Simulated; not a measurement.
PaSb, relaxed from a wurtzite start to space group P6_3/mmc (read at 0.02 Å)

Level of theory: DFT, PBE with spin–orbit coupling, two-component spinors; plane waves to 420 eV with PAW datasets, 8×8×6 k-mesh, Gaussian smearing of 0.05 eV. The datasets are the program's generated set soft_2.

```
CELL_PARAMETERS angstrom
5.30775 0.00000 0.00000
-2.65388 4.59665 0.00000
0.00000 0.00000 6.14256
ATOMIC_POSITIONS crystal
Pa 0.66667 0.33333 0.06260
Pa 0.33333 0.66667 0.56260
Sb 0.66667 0.33333 0.56260
Sb 0.33333 0.66667 0.06260
```

This is a trial structure: such lanthanide and actinide compounds mostly take the rock-salt structure.

Spin axis [001] (Cartesian).

```yaml
Space_group: P6_3/mmc (No. 194)
Volume: 37.47 Å³/atom
Band_gap: zero (metallic)
Density_of_states_at_the_Fermi_level: 5.3 states/(eV·atom)
Magnetic_state: ferromagnetic (the only order tried)
Site_spin_moments: Pa 0.63 μB
Spin_moment_of_the_cell: 2.09 μB
Orbital_moment: On the Pa 5f shell the spin moment is 0.79 μB and the orbital moment 1.39 μB, opposed to it, 0.60 μB net (projected on atomic orbitals, along the moments' axis)
Formation_energy_from_the_elements_0_K_uncorrected: 0.01 eV/atom
```

What does PBE+SOC give for the f electrons (orthogonalised atomic orbitals)?

Pa 1.63.

Of the 1.63 f electrons on Pa, 1.21 have j = 5/2 and 0.42 have j = 7/2, a share of 74 % in j = 5/2. Without spin–orbit coupling the share would be 6/14 = 43 %, in the jj limit 100 %, so the shell stands 55 % of the way to jj coupling.

Site moments are of spin, integrated over Gaussian weights of 0.5 Å, which gives about a tenth less on f atoms than spheres do. No antiparallel order was tried.

The run behind this (4 atoms in its input, 3 SCF iterations) needed 7 min on 4 threads (processor not recorded). The program was a development build.
